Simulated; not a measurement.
Ca7SnN6 — N-14 nuclear quadrupole resonance

Cell: a Materials Project structure (computed, not necessarily an observed phase), taken as it stands.

Space group Ibam (No. 72); a = 6.3807, b = 11.8485, c = 12.7763 Å.

```csv
site,Wyckoff,site symmetry,x,y,z
Ca1,8j,..m,0.2157,0.4524,0.5000
Ca5,16k,1,0.3771,0.2776,0.1267
Ca13,4b,222,0.0000,0.5000,0.2500
Sn,4a,222,0.0000,0.0000,0.7500
N17,16k,1,0.2973,0.3855,0.3236
N25,8j,..m,0.1208,0.3483,0.0000
```

One atom of each set is listed; the run and its k-mesh use a cell of 28 atoms with edges of 9.28, 9.28, 9.28 Å.

Method: Kohn–Sham DFT, r2SCAN, plane waves and PAW, scalar-relativistic, 500 eV cutoff, Γ-centred 5×5×5 k-points, Fermi–Dirac smearing 0.02 eV.

N-14: I = 1, Q = 20.44 mb (year-2017 value). Static lattice, zero field.

Sites with a gradient: N17 (8 atoms; 1 Sn at 2.10 Å, 4 Ca at 2.32–2.52 Å; also 1 Ca at 2.87 Å); N25 (4 atoms; 6 Ca at 2.44–2.70 Å).

Task: The simulated spectrum has lines at 0.0408, 0.453, 0.494, 0.567, 1.18, 1.75 MHz. Sort them into the sets that belong together, and say which site each set most likely comes from.

Result: For I = 1 the lines are ν± = (3/4)|C_Q|(1 ± η/3) and ν₀ = |C_Q|η/2. N17: 0.567, 1.18, 1.75 MHz (|C_Q| = 1.95 MHz, η = 0.58). N25: 0.0408, 0.453, 0.494 MHz (|C_Q| = 0.631 MHz, η = 0.13).

The sites follow from the calculation. Like point charges on the first shell alone (each adding as 1/d³) would give the same order.

Without spin–orbit coupling (the program notes it for Sn) the gradients can shift by some per cent, and by up to a factor of two, as the program warns.

Time and hardware: the run behind this (28 atoms in its input) took 5.7 min of wall time on 2 threads of Intel Xeon at 2.5 GHz (Skylake/Cascade Lake), with a peak memory of 3.5 GiB. The command was `dft run input.yaml --threads 2 --pin off --max-ram 5120MiB --backend cpu --events-out ev --progress --plain --runs-dir out`. The host was shared, so the time is rough. The program was a development build.
